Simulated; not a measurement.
Question: Each is relaxed and computed with DFT-PBE with PAW potentials. Which is the only metal?
A. SrTiO3, cubic perovskite
B. GeS2, R-3m (Ge on 3a, S on 6c)
C. TiO2, anatase
D. TiGe, P6/mmm (Ti on 3f, Ge on 1a, Ge on 2d)

Answer: D, TiGe, P6/mmm (Ti on 3f, Ge on 1a, Ge on 2d). TiGe: metal; GeS2: gap 0.67 eV (indirect); SrTiO3: gap 1.84 eV (indirect); TiO2: gap 2.12 eV (indirect). Constructed cells (a structure type filled with these elements, in neither database checked): TiGe, P6/mmm (Ti on 3f, Ge on 1a, Ge on 2d); GeS2, R-3m (Ge on 3a, S on 6c). Weakly bound layers, chains or molecules computed without a dispersion correction, so cells and soft constants are ill determined: GeS2, R-3m (Ge on 3a, S on 6c). All cells were relaxed under the symmetry of their starts (and spin orders); stability against distortions was not tested throughout. Rows with no word on spin ran without spin polarisation. Scalar-relativistic: spin–orbit coupling is off unless named, which matters more the heavier the elements.

Potentials: the later of the program's two PAW sets.
